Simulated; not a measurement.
Formation energies at 0 K from r²SCAN in a plane-wave PAW code, against the elements in the same set-up, with no fitted corrections:

```tsv
phase	ΔH_f (eV/atom)
TiSi2, Cmcm (Si on 4c, Si on 4c, Ti on 4c)	-0.547
TiSi, Pnma (Ti on 4c, Si on 4c)	-0.796
Ti5Si3, P6_3/mcm (Ti on 4d, Ti on 6g, Si on 6g)	-0.803
```

### Question
Is Ti5Si3, P6_3/mcm (Ti on 4d, Ti on 6g, Si on 6g) stable against these phases and the elements?

### Answer
The lowest competing mixture is 0.75 TiSi + 0.25 Ti (fractions of atoms) at -0.597 eV/atom, so it lies 207 meV/atom below it and is stable within this set. The full set behind this holds at least three quarters of the ordered compounds of these elements in the selection from the Crystallography Open Database that was checked; others could change the result.

Standing as an ambient phase not checked: Ti5Si3, P6_3/mcm (Ti on 4d, Ti on 6g, Si on 6g); TiSi, Pnma (Ti on 4c, Si on 4c). TiSi2 is here in its metastable C49 form, not the stable C54 one. All cells were relaxed under the symmetry of their starts (and spin orders); stability against distortions was not tested throughout. Rows with no word on spin ran without spin polarisation.

Potentials: the later of the program's two PAW sets.

Formation energies count from the lowest solids of the elements computed at the same level: diamond Si and ω-Ti (P6/mmm), not the hcp Ti of ambient conditions.
